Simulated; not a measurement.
Input:

Ce$_{3}$Bi$_{4}$Pd$_{3}$:
```
CELL_PARAMETERS angstrom
     -4.94793     4.94793     4.94793
      4.94793    -4.94793     4.94793
      4.94793     4.94793    -4.94793
ATOMIC_POSITIONS crystal
  Ce 0.62500 0.37500 0.25000
  Ce 0.87500 0.12500 0.75000
  Ce 0.25000 0.62500 0.37500
  Ce 0.75000 0.87500 0.12500
  Ce 0.37500 0.25000 0.62500
  Ce 0.12500 0.75000 0.87500
  Bi 0.50000 0.00000 0.82704
  Bi 0.00000 0.32704 0.50000
  Bi 0.67296 0.67296 0.67296
  Bi 0.32704 0.50000 0.00000
  Bi 0.00000 0.82704 0.50000
  Bi 0.50000 0.00000 0.32704
  Bi 0.82704 0.50000 0.00000
  Bi 0.17296 0.17296 0.17296
  Pd 0.87500 0.25000 0.12500
  Pd 0.75000 0.37500 0.62500
  Pd 0.62500 0.75000 0.37500
  Pd 0.25000 0.12500 0.87500
  Pd 0.12500 0.87500 0.25000
  Pd 0.37500 0.62500 0.75000
```

This is the PBEsol-relaxed structure.

All from plane-wave PAW PBEsol, unless another level is named. Predict the electron effective mass.

3.3, 4.7, 4.7 mₑ (principal values).

Give the gap with spin–orbit coupling.

0.17 eV.

Predict the smallest direct gap on the standard path.

0.27 eV.

Give the weight of the conduction-edge state by species (Voronoi cells).

Ce 91 %, Bi 5 %, Pd 4 %.

Predict the valence-band maximum.

at H.

And the weight of the valence-edge state by species (Voronoi cells)?

Ce 68 %, Pd 17 %, Bi 15 %.

Space group I-43d. The first step of the workflow began from a Materials Project structure, measured or hypothetical; the Crystallography Open Database copy checked does not list it. Whether it is the stable phase at ambient conditions was not checked. The cell was relaxed with PBEsol under the symmetry of its start; of distortions, only those at the zone centre were tested. No spin polarisation was allowed. The 4f shell is in the valence. No Hubbard U is applied. This is a Kondo compound with strongly correlated 4f electrons, which PBEsol treats as ordinary bands: the gaps and masses are those of this band picture, not of the real material. Scalar-relativistic: spin–orbit coupling is off unless named, which matters more the heavier the elements.

Potentials: the later of the program's two PAW sets.
